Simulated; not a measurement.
Here is the system:

CrClO:
```cif
data_Cl2Cr2O2
_chemical_formula_sum 'Cr2 Cl2 O2'
_space_group_name_H-M_alt 'P 1'
_space_group_IT_number 1
_cell_length_a 3.19197
_cell_length_b 3.86067
_cell_length_c 8.02359
_cell_angle_alpha 90.000
_cell_angle_beta 90.000
_cell_angle_gamma 90.000
loop_
_space_group_symop_operation_xyz
  'x, y, z'
loop_
_atom_site_label
_atom_site_type_symbol
_atom_site_fract_x
_atom_site_fract_y
_atom_site_fract_z
_atom_site_occupancy
Cr1 Cr 0.00000 0.00000 0.10478 1
Cr2 Cr 0.50000 0.50000 0.89522 1
Cl1 Cl 0.00000 0.50000 0.68429 1
Cl2 Cl 0.50000 0.00000 0.31571 1
O1 O 0.50000 0.00000 0.94865 1
O2 O 0.00000 0.50000 0.05135 1
```
The run is spin-polarised.

This is the r²SCAN-relaxed structure.

Task: All from plane-wave PAW r²SCAN, unless another level is named. Estimate the magnetic order.

Result: ferromagnetic.

Space group Pmmn. The first step of the workflow began from a Materials Project structure, measured or hypothetical; the Crystallography Open Database copy checked does not list it. Whether it is the stable phase at ambient conditions was not checked. Symmetry was held in the r²SCAN relaxation; whether a distortion lowers the energy is not shown. Spin order of the final state: ferromagnetic, chosen from 5 collinear starts compared on coarse meshes (ties went to the first, and starts can fall back to one state), not a proven ground state. Other orbital occupations within this spin state were not tried. No Hubbard U is applied. A crystal of weakly bound layers computed without a dispersion correction: the cell and the soft elastic constants depend strongly on that.

Potentials: the later of the program's two PAW sets.
